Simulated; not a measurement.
A run. Input:

Input:
```yaml
crystal:
  lattice:
    - [0.0, 2.9727005669, 2.9727005669]
    - [2.9727005669, 0.0, 2.9727005669]
    - [2.9727005669, 2.9727005669, 0.0]
  atoms:
    - { symbol: V, position: [0.25, 0.25, 0.25] }
    - { symbol: V, position: [0.75, 0.75, 0.75] }
    - { symbol: V, position: [0.5, 0.5, 0.5] }
    - { symbol: Ru, position: [0.0, 0.0, 0.0] }
kpoints:
  mp_grid: { grid: [12, 12, 12] }
  band_path:
    path:
      - [[0.0, 0.0, 0.0], [0.5, 0.0, 0.5], [0.625, 0.25, 0.625]]  # Γ-X-U
      - [[0.375, 0.375, 0.75], [0.0, 0.0, 0.0], [0.5, 0.5, 0.5], [0.5, 0.25, 0.75], [0.5, 0.0, 0.5]]  # K-Γ-L-W-X
    npoints: 18
hamiltonian:
  xc: r2scan
  pseudopotentials: { kind: paw }
scf:
  n_extra_bands: 8
  convergence: { dr2_threshold: 0.0000000001 }
  occupations: { method: gaussian, width: 0.1 }
checkpoint: { write: metal.run }
output:
  forces: true
  stress: true
  eigenvalues: true
  cutoff_correction: 700 eV
  dos:
    e_range: [-15.0, 12.0]
    de: 0.05
    nscf_kmesh: { grid: [18, 18, 18] }
    projected: { site_lists: { cell: [Ru, V] } }
```

Output (shortened):

```
Pseudopotential: V, paw, valence charge 13
Pseudopotential: Ru, paw, valence charge 16
Functional definition: r2SCAN
Crystal: 4 atoms, lattice volume = 52.539 Å³
Basis set: ecut = 500 eV, 1363 PW (Γ), exchange–correlation on 128×128×128 points (64 copies of the dense FFT grid, shifted against one another)
Bands: 36, of which v1, the nominal top of the filled ones, is band 28 counted from 1 (27 counted from 0)
Symmetry: 48 space group operations
Space group: Fm-3m (ITA 225), of the structure as read, at distance tolerance 3.7e-5 Å
k-points: 72 of 1728
SCF iter   1: F=—  HF=-14643.126554 eV  |F-HF|=—  |Δ(HF+E_count)|=         —  Δρ=2.12e-2  dr2=2.35e-1  dr2_τ=7.81e-2  ethr=1.77e-3  ⟨swp⟩=4.7  Hψ=8240  notcnv=0
preconditioner: auto → Kerker (q_TF=auto, 2.749 Å⁻¹)
SCF iter   2: F=—  HF=-14643.223405 eV  |F-HF|=—  |Δ(HF+E_count)|=   9.69e-2  Δρ=2.39e-2  dr2=3.81e-1  dr2_τ=2.07e-2  ethr=4.27e-4  ⟨swp⟩=2.0  Hψ=4837  notcnv=0  defer=219
SCF iter   3: F=—  HF=-14643.203122 eV  |F-HF|=—  |Δ(HF+E_count)|=   2.03e-2  Δρ=8.36e-3  dr2=4.13e-2  dr2_τ=1.73e-3  ethr=4.27e-4  ⟨swp⟩=2.1  Hψ=3458  notcnv=0  defer=217
SCF iter   4: F=—  HF=-14643.200909 eV  |F-HF|=—  |Δ(HF+E_count)|=   2.21e-3  Δρ=2.74e-3  dr2=2.28e-3  dr2_τ=3.35e-4  ethr=7.51e-5  ⟨swp⟩=2.0  Hψ=2681  notcnv=0  defer=217
SCF iter   5: F=—  HF=-14643.201576 eV  |F-HF|=—  |Δ(HF+E_count)|=   6.66e-4  Δρ=1.47e-3  dr2=4.40e-4  dr2_τ=1.16e-4  ethr=4.14e-6  ⟨swp⟩=2.1  Hψ=3216  notcnv=0  defer=217
SCF iter   6: F=—  HF=-14643.202031 eV  |F-HF|=—  |Δ(HF+E_count)|=   4.55e-4  Δρ=3.17e-4  dr2=3.60e-5  dr2_τ=3.08e-6  ethr=8.00e-7  ⟨swp⟩=2.2  Hψ=4390  notcnv=0  defer=217
SCF iter   7: F=—  HF=-14643.202053 eV  |F-HF|=—  |Δ(HF+E_count)|=   2.21e-5  Δρ=6.32e-5  dr2=1.51e-6  dr2_τ=1.28e-7  ethr=6.54e-8  ⟨swp⟩=2.3  Hψ=3669  notcnv=0  defer=217
SCF iter   8: F=—  HF=-14643.202056 eV  |F-HF|=—  |Δ(HF+E_count)|=   2.67e-6  Δρ=3.02e-5  dr2=7.23e-7  dr2_τ=3.40e-8  ethr=2.75e-9  ⟨swp⟩=3.0  Hψ=4668  notcnv=0  defer=216
SCF iter  12: F=-14643.202056 eV  HF=-14643.202056 eV  |F-HF|=3.09e-11  |Δ(HF+E_count)|=    0.00e0  Δρ=1.95e-7  dr2=3.34e-11  dr2_τ=8.67e-13  ethr=1.00e-12  ⟨swp⟩=7.0  Hψ=8634  notcnv=0
SCF 1 converged in 12 iterations: F = -14643.202056 eV  dr2 = 3.34e-11
NSCF: frozen V_eff on 110 k-points
NSCF: frozen V_eff on 195 k-points
SCF converged after 12 iterations
Free energy (F): -14643.202056 eV
Harris-Foulkes:  -14643.202056 eV  (|F-HF|=3.09e-11)
Internal energy: -14643.190413 eV  (E = F + TS)
E sigma→0 (E₀):  -14643.196234 eV
Entropy (-TS):   -0.011643 eV (-2.911 meV/atom)
Estimated correction to a cutoff of 700 eV: -0.006934 eV
Fermi energy:    18.989921 eV
--- Per-component energies (eV) ---
  E_band       = -535.235744
  E_kinetic    = 1524.888649
  E_local      = -3877.530431  (includes V_loc(G=0)·N_el)
  E_nonlocal   = 203.285500
  E_hartree    = 1610.784820
  E_xc         = -565.864872
  E_vxc        = -822.640240  (∫ρ·V_xc dr)
  E_paw        = -6841.805534  (= ΣΔE_a)
  E_vpaw       = -840.846994  (= ΣTr[D̂ρ^β])
  E_aug_tail   = 0.000647  (compensation charges beyond the density's cutoff)
  E_vtau       = 56.037517  (kinetic-family band-sum trace: ∫τ·v_τ [+ j·A + Jᵃ·Aᵃ] dr)
  E_ewald      = -6695.840895
  E_core_change = -1.108298  (= ΣΔE_core)
  E_smearing   = -0.011643  (= −TS)
  E_closure    = 0.000000  (closes the sum)
  Σ components = -14643.202056   (vs F -14643.202056, Δ=0.00e0)
  [band-id]    e_kinetic+e_local+e_nonlocal+2·e_hartree+e_vxc+e_vpaw+e_augmentation_tail+e_vtau = -535.235712   (vs E_band -535.235744, Δ=3.23e-5)
--- Forces (eV/Å), atoms counted from 1 ---
  atom   1  V      0.00000000     0.00000000     0.00000000
  atom   2  V      0.00000000     0.00000000     0.00000000
  atom   3  V      0.00000000     0.00000000     0.00000000
  atom   4  Ru     0.00000000     0.00000000     0.00000000
  max |Σ_I F_I| component: 2.31e-17 eV/Å
--- Stress (GPa, compression-positive) ---
       -0.008259       0.000000       0.000000
        0.000000      -0.008259       0.000000
        0.000000       0.000000      -0.008259
  P = ⅓ Tr σ = -0.0083 GPa (-0.083 kbar)
--- Band table (eV; the first three rows and the last of 72) ---
  k-point 0: bands = ["-56.0718", "-47.7053", "-47.6206", "-47.1408", "-25.2954", "-25.2954", "-25.2954", "-20.4439", "-20.4439", "-20.4439", "-20.3957", "-20.3957", "-20.3957", "-19.7907", "-19.7907", "-19.7907", "11.3126", "14.3536", "14.3536", "15.6802", …
  k-point 1: bands = ["-56.0718", "-47.7031", "-47.6215", "-47.1424", "-25.2959", "-25.2959", "-25.2954", "-20.4704", "-20.4529", "-20.4529", "-20.3875", "-20.3875", "-20.3625", "-19.7978", "-19.7892", "-19.7892", "11.4291", "14.4156", "14.4156", "15.6181", …
  k-point 2: bands = ["-56.0715", "-47.6968", "-47.6243", "-47.1467", "-25.2971", "-25.2971", "-25.2955", "-20.4934", "-20.4704", "-20.4704", "-20.3725", "-20.3725", "-20.3262", "-19.8126", "-19.7852", "-19.7852", "11.7688", "14.5940", "14.5940", "15.4891", …
  k-point 71: bands = ["-56.0701", "-47.6486", "-47.6486", "-47.1752", "-25.3110", "-25.2986", "-25.2986", "-20.6411", "-20.4564", "-20.4564", "-20.4297", "-20.2641", "-20.2633", "-19.8067", "-19.8067", "-19.7429", "14.4717", "14.6983", "14.6983", "15.2024", …
```

Cost: roughly 60 core-seconds on shared cores.

The workflow started from a Materials Project entry (that database holds measured and hypothetical structures alike); the Crystallography Open Database copy checked does not list it. With V and Ru taken as one species the cell has the higher symmetry Im-3m, so it may be an ordered model of a mixed-site phase. Its standing as an ambient phase is unchecked. The r²SCAN relaxation kept the symmetry of its start; its stability against distortions is not shown here. No spin polarisation was allowed. Spin–orbit coupling is left out wherever it is not named.

Potentials: the later of the program's two PAW sets.

The program is a plane-wave DFT code.
